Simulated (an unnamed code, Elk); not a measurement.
# Core-level binding energy of Sc in elemental Sc

```
Sc
1.0
     3.27914    0.00000    0.00000
    -1.63957    2.83982    0.00000
     0.00000    0.00000    5.31220
Sc
2
Direct
  0.33333 0.66667 0.25000
  0.66667 0.33333 0.75000
```

The cell is held at a set volume and isn't relaxed, so it needn't be at zero pressure.

Computed with Elk 11.2.3 (with local patches); functional PBEsol, scalar-relativistic. Settings: a Γ-centred 9×9×5 k mesh, Fermi–Dirac smearing of 0.082 eV, R·Kmax = 7, lmax = 8, sphere radii Sc 2.64 bohr, no spin polarisation. Methods: all-electron APW+lo with Dirac cores.

Elk's basis wasn't converged run by run.

Part or all of an electron is taken from a core state of atom 1 (Sc) and put into the lowest empty bands, so the cell stays neutral. The hole repeats at 3.3 Å and is shared by both spins, which makes its energy higher than that of a spin-polarised hole, most of all for deep s shells.

```csv
hole,ground-state level below the Fermi level (eV),ΔE per electron (eV),level below the new Fermi level (eV),valence charge drawn into the sphere (e)
0.50 in 2p3/2,380.65,389.20,397.68,0.534
0.75 in 2p3/2,380.65,?,405.93,0.818
1.00 in 2p3/2,380.65,397.53,414.02,1.109
1.00 in 2p1/2,385.29,402.40,419.13,1.109
```

What belongs in the row "0.75 in 2p3/2", column "ΔE per electron (eV)"?

393.39.

Which two entries should agree by Slater's transition-state argument, and do they?

The level at half a hole and the energy of the whole hole: 397.68 against 397.53 eV, a difference of 0.15 eV. The whole hole costs 16.9 eV more than the depth of the ground-state level.

What spin–orbit splitting do the two whole holes give?

4.87 eV, against 4.63 eV between the ground-state levels.

What does the unnamed code give on PAW files with a hole dataset, in the same cell and mesh (cutoff 420 eV, files made under PBE, valence without spin)?

2s 480.15 eV, 1s 4479.21 eV, 2p 397.68 eV. For p, d and f shells these are weighted means of the spin–orbit lines, which lie above the line of higher j. 

Wall time of the runs with 2 atoms in the input: unnamed code (2 runs), 6.4 to 10 s each. They ran on one thread of Arm Neoverse V1. The hosts were shared, so the times are rough. The unnamed code was a development build.
